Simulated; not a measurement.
**What moves the field gradients of Na3GePCO7?**

Cell of run 1: a Materials Project structure (computed, not necessarily an observed phase), atoms as given.

```cif
data_Na3GePCO7
_symmetry_space_group_name_H-M 'P2_1'
_symmetry_Int_Tables_number 4
_cell_length_a 5.4871
_cell_length_b 6.8835
_cell_length_c 9.2590
_cell_angle_alpha 90.000
_cell_angle_beta 95.444
_cell_angle_gamma 90.000
loop_
_atom_site_label
_atom_site_type_symbol
_atom_site_symmetry_multiplicity
_atom_site_Wyckoff_symbol
_atom_site_fract_x
_atom_site_fract_y
_atom_site_fract_z
Na1 Na 2 a 0.0006 0.5286 0.0151
Na2 Na 2 a 0.4851 0.8161 0.1579
Na3 Na 2 a 0.5151 0.5322 0.5004
Ge Ge 2 a 0.9194 0.2538 0.3271
P P 2 a 0.9861 0.7503 0.3299
C C 2 a 0.5142 0.2678 0.1367
O13 O 2 a 0.3037 0.2783 0.0666
O14 O 2 a 0.7115 0.2439 0.0716
O15 O 2 a 0.0812 0.8530 0.2000
O16 O 2 a 0.9542 0.5295 0.2846
O17 O 2 a 0.5444 0.2801 0.2815
O18 O 2 a 0.7376 0.8233 0.3740
O19 O 2 a 0.1881 0.7687 0.4634
```

One atom of each set is listed.

All runs are DFT with the program (plane waves and PAW, scalar-relativistic unless spin–orbit coupling is named, Γ-centred meshes, Fermi–Dirac smearing where given) in this cell.

Run 1: PBE, atoms as given; 420 eV, 4×3×3 k-points, smearing 0.02 eV.
Run 2: r2SCAN, atoms as given; 500 eV, 4×3×3 k-points, smearing 0.02 eV.
Run 3: PBE, atoms as given; 550 eV, 4×3×3 k-points, smearing 0.02 eV.

Q: What does each run give, and what moves the gradients most?

A: 

| run | Ge V_zz (η) | C V_zz (η) | O13 V_zz (η) | O14 V_zz (η) | O17 V_zz (η) |
| --- | --- | --- | --- | --- | --- |
| 1 | -12.44 (0.22) | 2.46 (0.45) | -12.36 (0.83) | 11.28 (0.86) | 11.39 (0.14) |
| 2 | -13.86 (0.20) | 2.94 (0.41) | -12.85 (0.83) | 11.78 (0.88) | 11.78 (0.14) |
| 3 | -12.45 (0.22) | 2.47 (0.45) | -12.38 (0.83) | 11.31 (0.86) | 11.41 (0.14) |

V_zz in 10²¹ V/m²; 5 of the 13 sets of like atoms are followed. Against run 1, the gradient tensors on these sites move by at most 1.42 in run 2 (Ge), 0.03 in run 3 (O14). Taken one at a time, the functional (r2SCAN with its higher cutoff) moves the tensors on these sites by up to 1.42 (largest principal value of the change, on Ge), the cutoff by 0.03 (O14).

In runs 1, 2, 3 the atoms aren't at the calculated equilibrium (largest force 0.31, 0.79, 0.31 eV/Å).

Time and hardware: 3 timed runs behind this (inputs of 26 atoms) took 47 to 83 s of wall time each, on one thread of Intel Xeon 6975P-C (Granite Rapids). Launch command: `dft run input.yaml --threads 1 --pin off --max-ram 2560MiB --backend cpu --events-out ev --progress --plain --runs-dir out`. The hosts were shared, and the program was a development build.
